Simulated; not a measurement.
## Data sheet: BeSe (DFT)

BeSe (CsCl type, Pm-3m), a = b = c = 3.0663 Å, α = β = γ = 90.00°.

Space group Pm-3m (No. 221), CsCl type; conventional cell a = b = c = 3.066 Å, α = β = γ = 90.00°.

Method: DFT-PBEsol with PAW potentials. Structure relaxed to zero pressure with the same functional. Other levels are named where they apply.

Cell and energy:

Volume per atom: 14.41 Å³
Density: 5.07 g/cm³
Formation energy from the elements (no fitted shifts): 0.46 eV/atom

Electronic structure:

Electronic character: metallic (no gap)
Density of states at the Fermi level: 0.46 states/eV per atom (mean over ±0.08 eV)
Gap with spin–orbit coupling: none (metallic)

Mechanics:

- Elastic constants (relaxed ions, GPa): C11 = 106, C12 = 68.7, C44 = -15.0
- Mechanical stability: unstable (C has a negative eigenvalue)

Phonons:

- Zone-centre stability = unstable, softest mode 236i cm⁻¹

The cell is a constructed one: a structure type filled with these elements; neither database checked (COD, Materials Project) lists it. COD files the formula under space group No. 216, so this cell is another polymorph or a model. Whether it is the stable phase at ambient conditions was not checked. Symmetry was held in the PBEsol relaxation. As this level gives no gap, shear constants depend on the k-mesh and smearing (Fermi–Dirac, 0.1 eV here). As this level gives no gap, phonon frequencies hold no LO–TO term and depend on the k-mesh and smearing (Fermi–Dirac, 0.1 eV here). The references are the lowest solids computed at this level, not always the standard phases. Spin–orbit coupling is left out wherever it is not named.

Potentials: the earlier of the program's two PAW sets. The files were generated under PBE; for other functionals the program regenerates the frozen cores, and for LDA and PBEsol the local potential too.
